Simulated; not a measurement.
**Sc₃TiAl₈: course of a relaxation**

Method: DFT r2SCAN, scalar-relativistic, plane waves, PAW. Settings: 500 eV cutoff, 6×6×6 k-mesh, Gaussian smearing of 0.10 eV, no spin polarisation.

What was changed: 3 of 4 Ti sites taken by Sc, cell and atoms relaxed.

Command:

```bash
dft run input.yaml --threads 2 --pin off --max-ram 5120MiB --backend cpu --events-out ev --progress --plain --runs-dir out
```

Input:

```yaml
crystal:
  lattice:
    - [4.0746284008, 0.0, -4.1131780482]
    - [4.0746284008, 0.0, 4.1131780482]
    - [-2.0373142004, -6.2392853428, 0.0]
  atoms:
    - { symbol: Sc, position: [0.3281536179, 0.3281536179, 0.3126144718] }
    - { symbol: Sc, position: [0.8281536179, 0.8281536179, 0.3126144718] }
    - { symbol: Sc, position: [0.6718463821, 0.6718463821, 0.6873855282] }
    - { symbol: Ti, position: [0.1718463821, 0.1718463821, 0.6873855282] }
    - { symbol: Al, position: [0.0, 0.0, 0.0] }
    - { symbol: Al, position: [0.5, 0.5, 0.0] }
    - { symbol: Al, position: [0.1646813799, 0.6646813799, 0.6587255198] }
    - { symbol: Al, position: [0.6646813799, 0.1646813799, 0.6587255198] }
    - { symbol: Al, position: [0.8353186201, 0.3353186201, 0.3412744802] }
    - { symbol: Al, position: [0.3353186201, 0.8353186201, 0.3412744802] }
    - { symbol: Al, position: [0.0, 0.5, 0.0] }
    - { symbol: Al, position: [0.5, 0.0, 0.0] }
basis:
  ecutwfc: 500
kpoints:
  mp_grid: { grid: [6, 6, 6] }
hamiltonian:
  xc: r2scan
scf:
  occupations: { method: gaussian, width: 0.1 }
output:
  forces: true
  stress: true
  eigenvalues: true
relax:
  adjacent_minimum: "off"
  f_tol: 0.015
  max_steps: 60
  cell: { stress_tol: 0.15 }
```

F is the free energy. 

Steps:

| step | F − F(1) (eV) | largest force component (eV/Å) | V (Å³/atom) | P (GPa) |
| --- | --- | --- | --- | --- |
| 1 | 0.0000 | 0.441 | 17.428 | -0.17 |
| 2 | 0.0187 | 0.616 | 17.362 | 0.48 |
| 3 | -0.0530 | 0.058 | 17.427 | -0.11 |
| 4 | -0.0535 | 0.010 | 17.390 | 0.10 |
| 5 | -0.0534 | 0.010 | 17.390 | 0.10 |

Relaxed structure:

```
CELL_PARAMETERS angstrom
4.07978 -0.00193 -4.11029
4.07978 -0.00193 4.11029
-2.03693 -6.22137 0.00000
ATOMIC_POSITIONS crystal
Sc 0.32754 0.32754 0.31887
Sc 0.82935 0.82935 0.30957
Sc 0.67159 0.67159 0.68686
Ti 0.17314 0.17314 0.69242
Al 0.00198 0.00198 0.99229
Al 0.49507 0.49507 0.99547
Al 0.16449 0.66596 0.66045
Al 0.66596 0.16449 0.66045
Al 0.83822 0.33420 0.34451
Al 0.33420 0.83822 0.34451
Al 0.00224 0.49622 0.99730
Al 0.49622 0.00224 0.99730
```

It takes space group Cm (No. 8, monoclinic). Conventional cell: a = 8.160 Å, b = 8.221 Å, c = 6.546 Å, α = 90.00°, β = 108.10°, γ = 90.00°. Sc (site symmetry m) has 10 Al at 2.85 to 2.96 Å and 1 Ti at 3.08 Å and 1 Sc at 3.08 Å as nearest neighbours. Sc (site symmetry m) is surrounded by 10 Al at 2.85 to 2.99 Å and 1 Sc at 3.12 Å and 1 Ti at 3.13 Å. Around Sc (site symmetry m) lie 10 Al at 2.81 to 2.97 Å and 2 Sc at 3.08 to 3.12 Å. Ti (site symmetry m) has 10 Al at 2.74 to 2.97 Å and 2 Sc at 3.08 to 3.13 Å as nearest neighbours. Around Al (site symmetry m) lie 1 Ti at 2.74 Å and 3 Sc at 2.81 to 2.85 Å and 8 Al at 2.86 to 2.99 Å. Al (site symmetry m) has 1 Ti at 2.76 Å and 3 Sc at 2.82 to 2.86 Å and 8 Al at 2.86 to 3.00 Å as nearest neighbours. Al (site symmetry 1) has 6 Al at 2.83 to 2.93 Å and 4 Sc at 2.90 to 2.99 Å and 2 Ti at 2.90 to 2.91 Å as nearest neighbours. Al (site symmetry 1) is surrounded by 6 Al at 2.83 to 3.00 Å and 5 Sc at 2.88 to 2.97 Å and 1 Ti at 2.97 Å.

The run converged. Time: 5.3 min on 2 threads of Oxide Virtual Turin-like Processor (Zen 5), with other jobs on the host, peak memory 1.3 GiB.